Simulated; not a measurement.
Q: ScS (rock salt, Fm-3m) is relaxed with PBE in a plane-wave PAW code. What lattice parameters of the conventional cell result?

A: a = 5.218 Å.

Q: Is it a metal or does it have a gap at this level?

A: No gap at this level.

The first step of the workflow began from a Materials Project structure, measured or hypothetical; the Crystallography Open Database files this formula in space group No. 225, but the cells were not matched. Its standing as an ambient phase is unchecked. Symmetry was held in the PBE relaxation; its stability against distortions is not shown here. The run is not spin-polarised. With an odd number of electrons in the cell and no spin polarisation, the count alone makes it a metal.

Potentials: the later of the program's two PAW sets.
